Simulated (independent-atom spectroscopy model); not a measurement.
Simulated: specular X-ray reflectivity by Parratt recursion with Névot-Croce roughness and Henke factors; no beam divergence or background; θ is the grazing angle of incidence, not 2θ. Photon energy 17479.3 eV (λ = 0.7093 Å).

**Question.** A film of Nb lies on SiC (density 3.21 g/cm³, roughness 0.2 nm). What thickness, density and surface roughness give this curve?

| θ (°) | log₁₀ R |
| --- | --- |
| 0.08 | -0.01 |
| 0.11 | -0.01 |
| 0.14 | -0.03 |
| 0.17 | -0.11 |
| 0.2 | -0.56 |
| 0.23 | -2.28 |
| 0.26 | -1.40 |
| 0.29 | -1.60 |
| 0.32 | -2.51 |
| 0.35 | -2.85 |
| 0.38 | -2.30 |
| 0.41 | -2.44 |
| 0.44 | -3.14 |
| 0.47 | -4.21 |
| 0.5 | -3.10 |
| 0.53 | -3.03 |
| 0.56 | -3.43 |
| 0.59 | -4.75 |
| 0.62 | -3.97 |
| 0.65 | -3.61 |
| 0.68 | -3.74 |
| 0.71 | -4.30 |
| 0.74 | -4.73 |
| 0.77 | -4.23 |
| 0.8 | -4.14 |
| 0.83 | -4.37 |
| 0.86 | -4.78 |
| 0.89 | -4.76 |
| 0.92 | -4.58 |
| 0.95 | -4.62 |
| 0.98 | -4.84 |
| 1.01 | -5.01 |
| 1.04 | -4.97 |
| 1.07 | -4.93 |
| 1.1 | -5.02 |
| 1.13 | -5.16 |
| 1.16 | -5.23 |
| 1.19 | -5.23 |
| 1.22 | -5.26 |
| 1.25 | -5.34 |

**Answer.** The curve was made with thickness 14.3 nm, density 8.56 g/cm³ and roughness 0.76 nm. In a fit the fringe spacing fixes the thickness, the fringe contrast, and the critical angle where the film's is the higher one, the density, and the decay at high angle the roughness. Three successive clear minima on this grid, from 0.74° to 1.01°, give λ/(2Δsin θ) ≈ 15 nm without a refraction correction.
